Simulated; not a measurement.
Ru:
```xyz
2
Lattice="2.6905 0.0000 0.0000 -1.3452 2.3300 0.0000 0.0000 0.0000 4.2510" Properties=species:S:1:pos:R:3 pbc="T T T"
Ru     0.0000     1.5534     3.1883
Ru     1.3452     0.7767     1.0628
```

Relaxed with PBEsol. Special points in fractions of this cell's reciprocal vectors: Γ (0.000, 0.000, 0.000); M (0.500, 0.000, 0.000); K (0.333, 0.333, 0.000); A (0.000, 0.000, 0.500); L (0.500, 0.000, 0.500); H (0.333, 0.333, 0.500).

Task: List the band energies nearest the Fermi level at these points for PBEsol (plane waves, PAW).

Result: In eV from the Fermi level; about four levels below and three above (degenerate sets whole), none deeper than 8.9 eV; … stands for higher levels left out; points with the same levels are listed once.

```csv
k,below,above
Γ,-2.00 -2.00 -1.46 -1.46,1.21 1.21 …
M,-3.15 -2.15 -1.89 -1.58,1.45 1.89 1.98
K,-3.92 -2.95 -2.95 -1.13,1.03 1.03 1.49
A,-2.88 -2.88 -2.88 -2.88 -2.81 -2.81,…
L,-4.69 -4.69 -1.12 -1.12,0.42 0.42 1.72 1.72
H,-2.82 -2.82 -1.25 -1.25,1.25 1.25 …
```

Space group P6_3/mmc (hcp (Mg type)). Symmetry was held in the PBEsol relaxation. No spin polarisation was allowed. Scalar-relativistic: spin–orbit coupling is off unless named, which matters more the heavier the elements.

Potentials: the earlier of the program's two PAW sets. The files were generated under PBE; for other functionals the program regenerates the frozen cores, and for LDA and PBEsol the local potential too.
